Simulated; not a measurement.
TiC (rock salt)

```xyz
2
Lattice="0.0000 2.1665 2.1665 2.1665 0.0000 2.1665 2.1665 2.1665 0.0000" Properties=species:S:1:pos:R:3 pbc="T T T"
Ti     0.0000     0.0000     0.0000
C      2.1665     2.1665     2.1665
```

The slice is a {110} plane (indices of the conventional cell) through the point (0.000, 0.000, 0.000) (fractional), spanned by u = [100] and v = [1 -1 -1] in vectors of this cell: u (3.06 Å) and v (4.33 Å, at 90° to u). It covers one period; positions are fractions (u, v).

These are PBE (plane waves to 420 eV, PAW, scalar-relativistic) values and carry that method's errors. k mesh 18×18×18. Near the nuclei the fields are pseudised (PAW); where an atom keeps semicore shells as valence, they peak there. The relaxation of TiC began in Pnma and ended in this group. TiC is run without spin polarisation. TiC was relaxed with its symmetry unable to fall.

Three fields on this plane, each scaled to ten steps between its own extremes (0 low, 9 high; the total valence density on a logarithmic scale, the potential cut 8 eV below its top; x marks points blanked near nuclei; v = 0 in the bottom row):

Map A
```
|xxxxxxx7432222347xxxxxx|
|xxxxxxx6422222246xxxxxx|
|xxxxxxx5322112235xxxxxx|
|xxxxxx632111111236xxxxx|
|xxxxx74211000011247xxxx|
|xxx975311000000113579xx|
|99875421100000011245789|
|88765432100000012345678|
|99876542110000112456789|
|xxx986542100001245689xx|
|xxxxx86532100123568xxxx|
|xxxxxx864321123468xxxxx|
|xxxxxxx7532222357xxxxxx|
|xxxxxxx8643223468xxxxxx|
|xxxxxxx8643223468xxxxxx|
|xxxxxxx8643223468xxxxxx|
|xxxxxxx8643223468xxxxxx|
|xxxxxxx8643223468xxxxxx|
|xxxxxxx7532222357xxxxxx|
|xxxxxx864321123468xxxxx|
|xxxxx86532100123568xxxx|
|xxx986542100001245689xx|
|99876542110000112456789|
|88765432100000012345678|
|99875421100000011245789|
|xxx975311000000113579xx|
|xxxxx74211000011247xxxx|
|xxxxxx632111111236xxxxx|
|xxxxxxx5322112235xxxxxx|
|xxxxxxx6422222246xxxxxx|
|xxxxxxx7432222347xxxxxx|
|xxxxxxx8532222358xxxxxx|
```

Map B
```
|xxxxxxx1001221001xxxxxx|
|xxxxxxx0001221000xxxxxx|
|xxxxxxx0001221000xxxxxx|
|xxxxxx000012210000xxxxx|
|xxxxx00000111100000xxxx|
|xxx200000111111000002xx|
|22110001111111111000112|
|33322222211111122222233|
|77666554322112234556667|
|xxx998764321123467899xx|
|xxxxx99753222235799xxxx|
|xxxxxx986422224689xxxxx|
|xxxxxxx9753223579xxxxxx|
|xxxxxxx9753223579xxxxxx|
|xxxxxxx9853223589xxxxxx|
|xxxxxxx9853223589xxxxxx|
|xxxxxxx9853223589xxxxxx|
|xxxxxxx9753223579xxxxxx|
|xxxxxxx9753223579xxxxxx|
|xxxxxx986422224689xxxxx|
|xxxxx99753222235799xxxx|
|xxx998764321123467899xx|
|77666554322112234556667|
|33322222211111122222233|
|22110001111111111000112|
|xxx200000111111000002xx|
|xxxxx00000111100000xxxx|
|xxxxxx000012210000xxxxx|
|xxxxxxx0001221000xxxxxx|
|xxxxxxx0001221000xxxxxx|
|xxxxxxx1001221001xxxxxx|
|xxxxxxx1001221001xxxxxx|
```

Map C
```
|xxxxxxx0046776400xxxxxx|
|xxxxxxx0157887510xxxxxx|
|xxxxxxx0357887530xxxxxx|
|xxxxxx004688886400xxxxx|
|xxxxx00357899875300xxxx|
|xxx000357899998753000xx|
|00001356899999986531000|
|01134578899999988754311|
|22346788999999998876432|
|xxx467899999999998754xx|
|xxxxx68899999999886xxxx|
|xxxxxx788998899887xxxxx|
|xxxxxxx7888888887xxxxxx|
|xxxxxxx6788888876xxxxxx|
|xxxxxxx6778778876xxxxxx|
|xxxxxxx5777777775xxxxxx|
|xxxxxxx6788778776xxxxxx|
|xxxxxxx6788888876xxxxxx|
|xxxxxxx7888888887xxxxxx|
|xxxxxx788998899887xxxxx|
|xxxxx68899999999886xxxx|
|xxx457899999999998764xx|
|22346788999999998876432|
|01134578899999988754311|
|00001356899999986531000|
|xxx000357899998753000xx|
|xxxxx00357899875300xxxx|
|xxxxxx004688886400xxxxx|
|xxxxxxx0357887530xxxxxx|
|xxxxxxx0157887510xxxxxx|
|xxxxxxx0046776400xxxxxx|
|xxxxxxx0046776400xxxxxx|
```

Q: Assign the maps to these fields: electron localisation function (ELF); valence electron density; electrostatic potential energy of an electron, from the cell's mean.

A: A is the valence electron density; B is the electron localisation function (ELF); C is the electrostatic potential energy of an electron, from the cell's mean.
